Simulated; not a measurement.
LiNbO₃:
```yaml
crystal:
  lattice:
    - [2.59474, 1.49807, 4.67177]
    - [-2.59474, 1.49807, 4.67177]
    - [0.00000, -2.99615, 4.67177]
  atoms:
    - { symbol: Li, position: [0.70684, 0.70684, 0.70684] }
    - { symbol: Li, position: [0.20684, 0.20684, 0.20684] }
    - { symbol: Nb, position: [0.98807, 0.98807, 0.98807] }
    - { symbol: Nb, position: [0.48807, 0.48807, 0.48807] }
    - { symbol: O, position: [0.63044, 0.87799, 0.26742] }
    - { symbol: O, position: [0.26742, 0.63044, 0.87799] }
    - { symbol: O, position: [0.87799, 0.26742, 0.63044] }
    - { symbol: O, position: [0.13044, 0.76742, 0.37799] }
    - { symbol: O, position: [0.76742, 0.37799, 0.13044] }
    - { symbol: O, position: [0.37799, 0.13044, 0.76742] }
```

Relaxed with PBE. Special points in fractions of this cell's reciprocal vectors: Γ (0.000, 0.000, 0.000); T (0.500, 0.500, 0.500); H2 (0.765, 0.235, 0.500); H0 (0.500, -0.235, 0.235); L (0.500, 0.000, 0.000); S0 (0.368, -0.368, 0.000); S2 (0.632, 0.000, 0.368); F (0.500, 0.000, 0.500).

### Question
List the band energies nearest the valence-band maximum at these points for plane-wave PAW PBE.

### Answer
In eV from the valence-band maximum; about four levels below and three above (degenerate sets whole), none deeper than 8.9 eV; points with the same levels are listed once.

```csv
k,below,above
Γ,-0.71 -0.70 -0.70 -0.50 -0.01 -0.01,3.58 3.58 4.04
T,-0.31 -0.31 -0.31 -0.31,4.56 4.56 4.76 4.76 4.76 4.76
H2,-0.58 -0.58 -0.26 -0.26,3.86 3.86 4.67 4.67
L,-0.30 -0.30 -0.22 -0.22,3.84 3.84 4.64 4.64
S0,-0.71 -0.50 -0.39 -0.12,3.54 4.02 4.60
F,-0.69 -0.67 -0.50 -0.19,3.66 4.10 4.53
```

Space group R3c. Symmetry was held in the PBE relaxation. The run is not spin-polarised. Spin–orbit coupling is left out wherever it is not named.

Potentials: the later of the program's two PAW sets.
